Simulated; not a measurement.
ZnGeP2 (chalcopyrite)

```
ZnGeP2
1.0
   -2.74995     2.74995     5.42220
    2.74995    -2.74995     5.42220
    2.74995     2.74995    -5.42220
Zn Ge P
2 2 4
Cartesian
  0.00000   2.74995   2.71110
  0.00000   0.00000   0.00000
  2.74995   0.00000   2.71110
  0.00000   0.00000   5.42220
  1.37498   1.39357  -1.35555
  1.37498   1.35638   4.06665
  4.10634   1.37498   1.35555
 -1.35638   1.37498   6.77775
```

This relaxed cell (volume V₀) is scaled evenly in all directions, its shape held. The atoms relax within the cell's symmetry.

All values below come from PBE (plane waves to 420 eV, PAW, scalar-relativistic). k mesh 9×9×9 (Γ-centred), Fermi-Dirac smearing 0.05 eV. Energies are smeared free energies. Compression counts positive. Relaxed ZnGeP2 has the space group of a phase filed in the COD or a table of measured cells, and wasn't matched to it further. ZnGeP2 was relaxed with its symmetry unable to fall. The zero of ΔE is the relaxed starting cell.

Problem. What ΔE (eV/atom) and P (GPa) does the calculation give at V/V₀ = 0.940, 0.970, 0.980, 1.020, 1.030?

Solution. 
```tsv
V/V₀	ΔE (eV/atom)	P (GPa)
0.940	0.0192	5.30
0.970	0.0045	2.43
0.980	0.0020	1.58
1.020	0.0018	-1.41
1.030	0.0040	-2.05
```

(A scan under strain: stresses follow from slopes of the energy per volume, elastic moduli from its curvatures.)
